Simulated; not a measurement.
LiBr (rock salt, space group No. 225) under volume change, the unnamed program at the HSE06 level (PAW), scaled uniformly.

| V (Å³/atom) | E − E(relaxed) (meV/atom) | P (GPa) | gap on the k-mesh (eV) |
|---|---|---|---|
| 18.654 | 16.6 | 3.14 | 6.71 |
| 19.268 | ? | ? | ? |
| 19.883 | 1.6 | 0.88 | 6.38 |
| 20.498 | 0.0 | 0.00 | 6.23 |
| 21.113 | 1.5 | -0.75 | 6.09 |
| 21.728 | ? | ? | ? |
| 22.343 | 12.0 | -1.93 | 5.85 |

Complete the blanks.


- 19.268, E − E(relaxed) (meV/atom): 7.0
- 19.268, P (GPa): 1.92
- 19.268, gap on the k-mesh (eV): 6.54
- 21.728, E − E(relaxed) (meV/atom): 5.6
- 21.728, P (GPa): -1.39
- 21.728, gap on the k-mesh (eV): 5.96

What does a third-order Birch–Murnaghan fit give for V₀, B₀ and B′?

V₀ = 20.50 Å³/atom, B₀ = 27.0 GPa, B′ = 4.4.

How does the gap respond to pressure near equilibrium?

dE_g/d ln V ≈ -4.8 eV, so dE_g/dP = −(dE_g/d ln V)/B₀ ≈ 180 meV/GPa (for the gap sampled on this mesh).

Space group Fm-3m (rock salt). The HSE06 relaxation kept the symmetry of its start. Spin–orbit coupling is left out wherever it is not named.

Potentials: the later of the program's two PAW sets.
